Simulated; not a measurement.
TiSiO:
```cif
data_O2Si2Ti2
_chemical_formula_sum 'Ti2 Si2 O2'
_space_group_name_H-M_alt 'P4/nmm :1'
_space_group_IT_number 129
_space_group_name_Hall 'P 4ab 2ab -1ab'
_cell_length_a 3.18609
_cell_length_b 3.18609
_cell_length_c 6.78620
_cell_angle_alpha 90.000
_cell_angle_beta 90.000
_cell_angle_gamma 90.000
loop_
_space_group_symop_operation_xyz
  'x, y, z'
  '-y+1/2, x+1/2, z'
  '-x, -y, z'
  'y+1/2, -x+1/2, z'
  'x+1/2, -y+1/2, -z'
  '-y, -x, -z'
  '-x+1/2, y+1/2, -z'
  'y, x, -z'
  '-x+1/2, -y+1/2, -z'
  'y, -x, -z'
  'x+1/2, y+1/2, -z'
  '-y, x, -z'
  '-x, y, z'
  'y+1/2, x+1/2, z'
  'x, -y, z'
  '-y+1/2, -x+1/2, z'
loop_
_atom_site_label
_atom_site_type_symbol
_atom_site_symmetry_multiplicity
_atom_site_Wyckoff_symbol
_atom_site_fract_x
_atom_site_fract_y
_atom_site_fract_z
_atom_site_occupancy
Ti1 Ti 2 c 0.50000 0.00000 0.31549 1
Si1 Si 2 a 0.00000 0.00000 0.00000 1
O1 O 2 c 0.00000 0.50000 0.38987 1
```

Relaxed with PBEsol.

### Question
Decompose the optical modes at the zone centre into irreducible representations, and say which are infrared and Raman allowed.

### Answer
Point group 4/mmm: Γ_opt = 2A1g + 2A2u + B1g + 3Eg + 2Eu. Infrared: A2u, Eu. Raman: A1g, B1g, Eg.

### Question
Assign frequencies (DFPT, PBEsol in a plane-wave PAW code).

### Answer
Eu 76, Eg 151, B1g 187, Eu 226, Eg 331, A2u 343, A1g 349, A2u 506, A1g 531, Eg 598 cm⁻¹.

Subscripts of B labels follow the axes of the standard setting.

The start of the workflow was typed in or built on a structure type; neither database checked (COD, Materials Project) lists it. Its standing as an ambient phase is unchecked. The PBEsol relaxation kept the symmetry of its start; whether a distortion lowers the energy is not shown. The workflow began spin-polarised and lost its moments. The compound may be a true metal, but semilocal functionals without U, or a wrong spin order, can also close a gap. As this level gives no gap, phonon frequencies hold no LO–TO term and depend on the k-mesh and smearing (Fermi–Dirac, 0.1 eV here).

Potentials: the earlier of the program's two PAW sets. The files were generated under PBE; for other functionals the program regenerates the frozen cores, and for LDA and PBEsol the local potential too.
